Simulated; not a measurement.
## Bi₂Te₂Pb₄S₅ — ²⁰⁹Bi NMR of the central transition

Cell: a COD entry (perhaps calculated rather than measured) whose atoms were relaxed with PBE, the cell held.

Space group R-3m:H (No. 166); a = 4.2448, c = 71.4594 Å, γ = 120.00°.

```csv
site,Wyckoff,site symmetry,x,y,z
Bi,6c,3m,0.0000,0.0000,0.5464
Te,6c,3m,0.0000,0.0000,0.8545
Pb5,6c,3m,0.0000,0.0000,0.9281
Pb7,6c,3m,0.0000,0.0000,0.3094
S9,6c,3m,0.0000,0.0000,0.2376
S11,6c,3m,0.0000,0.0000,0.6188
S13,3a,-3m,0.0000,0.0000,0.0000
```

One atom of each set is listed; the run and its k-mesh use a cell of 13 atoms with edges of 23.95, 23.95, 23.95 Å.

Method: Kohn–Sham DFT, r2SCAN, plane waves and PAW, scalar-relativistic, 500 eV cutoff, Γ-centred 8×8×8 k-points, Fermi–Dirac smearing 0.02 eV.

²⁰⁹Bi has I = 9/2 and Q = -516.0 mb (Pyykkö 2018); at 35.2 T its Larmor frequency is ν₀ = 245.1 MHz (from the bare nuclear moment; shielding lowers the observed one by a per cent or two). Only the quadrupole interaction is simulated: positions count from each site's isotropic chemical shift, and J coupling is left out, as are shift anisotropy and dipolar coupling, which fast spinning averages.

Simulated pattern of one Bi site (fast magic-angle spinning, Gaussian broadening 0.01 kHz):

```json
{"offset (kHz)": "-0.4353", "height": "0"}
{"offset (kHz)": "-0.4224", "height": "1"}
{"offset (kHz)": "-0.4096", "height": "4"}
{"offset (kHz)": "-0.3968", "height": "4"}
{"offset (kHz)": "-0.3840", "height": "4"}
{"offset (kHz)": "-0.3712", "height": "5"}
{"offset (kHz)": "-0.3584", "height": "5"}
{"offset (kHz)": "-0.3455", "height": "5"}
{"offset (kHz)": "-0.3327", "height": "5"}
{"offset (kHz)": "-0.3199", "height": "5"}
{"offset (kHz)": "-0.3071", "height": "5"}
{"offset (kHz)": "-0.2943", "height": "5"}
{"offset (kHz)": "-0.2815", "height": "6"}
{"offset (kHz)": "-0.2686", "height": "25"}
{"offset (kHz)": "-0.2558", "height": "76"}
{"offset (kHz)": "-0.2430", "height": "48"}
{"offset (kHz)": "-0.2302", "height": "38"}
{"offset (kHz)": "-0.2174", "height": "34"}
{"offset (kHz)": "-0.2046", "height": "32"}
{"offset (kHz)": "-0.1917", "height": "31"}
{"offset (kHz)": "-0.1789", "height": "31"}
{"offset (kHz)": "-0.1661", "height": "30"}
{"offset (kHz)": "-0.1533", "height": "31"}
{"offset (kHz)": "-0.1405", "height": "32"}
{"offset (kHz)": "-0.1276", "height": "33"}
{"offset (kHz)": "-0.1148", "height": "36"}
{"offset (kHz)": "-0.1020", "height": "40"}
{"offset (kHz)": "-0.0892", "height": "47"}
{"offset (kHz)": "-0.0764", "height": "63"}
{"offset (kHz)": "-0.0636", "height": "100"}
{"offset (kHz)": "-0.0507", "height": "14"}
{"offset (kHz)": "-0.0379", "height": "0"}
```

Task: Which |C_Q| and η does the pattern imply?

Result: The pattern spans 0.359 kHz before broadening and its centre of gravity is at -0.167 kHz, which fixes P_Q; the places of the horns and steps fix η. That gives P_Q = 5.44 MHz, |C_Q| = 5.44 MHz and η = 0.00. The sign of C_Q can't be read from the pattern.

An axis of threefold or higher order runs through Bi, so V_zz lies along it and η is zero.

Spin–orbit coupling is left out, which by the program's warning shifts gradients at and beside heavy atoms such as Bi by some per cent, and by up to a factor of two. Newer work puts Q(²⁰⁹Bi) near −420 mb, which would lower these couplings by about a fifth. With a gap of 0.7 eV on this mesh, small gradients can still move by 0.1 × 10²¹ V/m² or more as the k-mesh gets denser.

Run time: the run behind this (13 atoms in its input) took 11 min of wall time on one thread of Arm Neoverse N1, with a peak memory of 2.4 GiB. Launch command: `dft run input.yaml --threads 1 --pin off --max-ram 3072MiB --backend cpu --events-out ev --progress --plain --runs-dir out`. The host was shared with other jobs. The program was a development build.
